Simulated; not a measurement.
## Be5Au: reading a single point

```
CELL_PARAMETERS angstrom
0.00938 3.08484 3.05687
2.95543 0.01169 3.05456
2.93551 3.06260 0.03162
ATOMIC_POSITIONS crystal
Be 0.60441 0.66716 0.60730
Be 0.14247 0.60285 0.62307
Be 0.62138 0.64062 0.12126
Be 0.63233 0.11176 0.63628
Au 0.00733 0.98645 0.00440
Be 0.22836 0.25642 0.24463
```

Method: r2SCAN, no spin polarisation; PAW, plane waves to 500 eV, 5×5×5 (shifted by 0.5, 0.5, 0 steps) mesh, cold occupations (width 0.1283 eV), atoms fixed.

Task: What is the formation energy?

Result: -0.04 eV an atom against the elements' usual phases (free molecules for gases, crystals otherwise, with no correction for O₂ or N₂), too near zero to call. Relaxing would lower it.

Task: Where is the largest force?

Result: The largest is on Be1: 1.27 eV/Å, components (-0.85, 0.73, -0.61). It makes 139° with the line to a nearest neighbour, Be4 at 2.02 Å, pointing away from it.

Task: Is the cell too large or too small?

Result: The pressure is 6.5 GPa (compression positive), so with the atoms held at these fractions the cell would first expand; the forces are large, so a full relaxation may end otherwise. The principal stresses 1.1, 4.8, 13.7 GPa differ, so its shape would change too.

Task: What happens at the Fermi level?

Result: It is a metal, with about 1.5 states/eV a cell as the mean within 0.25 eV of the Fermi level.

Task: How is the charge shared?

Result: Bader charges in e: Be +1.41 to +1.48, Au -3.40. In the mean Be gives up most and Au takes most. There are 2 density maxima away from the nuclei.

Origin: a known structure type with other elements, at an estimated volume, so it need not be a known compound. Caveats: the k mesh is coarse if the cell is a metal.

The run behind this (6 atoms in its input) needed 2.6 min (wall time) on one thread (processor not recorded). The program was a development build.
